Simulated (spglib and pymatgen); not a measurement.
Space group P4₂/mnm (No. 136); a = b = 4.9423 Å, c = 3.0297 Å, α = β = γ = 90.00°

```
atom  site  symmetry       x       y       z
----  ----  --------  ------  ------  ------
Ti      4f      m.2m  0.2970  0.2970  0.0000
N       2a      m.mm  0.0000  0.0000  0.0000
```

Task: List all atoms of the conventional cell.

Result: 6 atoms, in fractional coordinates:

| atom | x | y | z |
|---|---|---|---|
| Ti | 0.2030 | 0.7970 | 0.5000 |
| Ti | 0.2970 | 0.2970 | 0.0000 |
| Ti | 0.7030 | 0.7030 | 0.0000 |
| Ti | 0.7970 | 0.2030 | 0.5000 |
| N | 0.0000 | 0.0000 | 0.0000 |
| N | 0.5000 | 0.5000 | 0.5000 |

Coordinates from mp-8282 of the Materials Project (computed, not measured). By spglib and pymatgen, symprec 0.01 Å.
